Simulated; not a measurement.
GaN:
```
GaN
1.0
    0.00000     2.10995     2.10995
    2.10995     0.00000     2.10995
    2.10995     2.10995     0.00000
Ga N
1 1
Direct
  0.00000   0.00000   0.00000
  0.50000   0.50000   0.50000
```

Relaxed with PBEsol. Special points in fractions of this cell's reciprocal vectors: Γ (0.000, 0.000, 0.000); X (0.500, 0.000, 0.500); U (0.625, 0.250, 0.625); K (0.375, 0.375, 0.750); L (0.500, 0.500, 0.500); W (0.500, 0.250, 0.750).

List the band energies nearest the valence-band maximum at these points for PBEsol in a plane-wave PAW code.

In eV from the valence-band maximum; about four levels below and three above (degenerate sets whole), none deeper than 8.9 eV; … stands for higher levels left out; points with the same levels are listed once.

```
k              below        above
-  -----------------  -----------
Γ  -0.54 -0.54 -0.54       2.27 …
X  -7.24 -3.11 -3.11  0.54 7.65 …
U  -6.26 -5.83 -2.17  3.13 8.87 …
L  -8.36 -0.18 -0.18       4.60 …
W  -5.44 -5.44 -4.70  5.11 9.83 …
```

Space group Fm-3m (rock salt). This is a known high-pressure phase of the composition, computed here at zero pressure and temperature. The PBEsol relaxation kept the symmetry of its start; its stability against distortions is not shown here. Scalar-relativistic: spin–orbit coupling is off unless named, which matters more the heavier the elements.

Potentials: the earlier of the program's two PAW sets. The files were generated under PBE; for other functionals the program regenerates the frozen cores, and for LDA and PBEsol the local potential too.
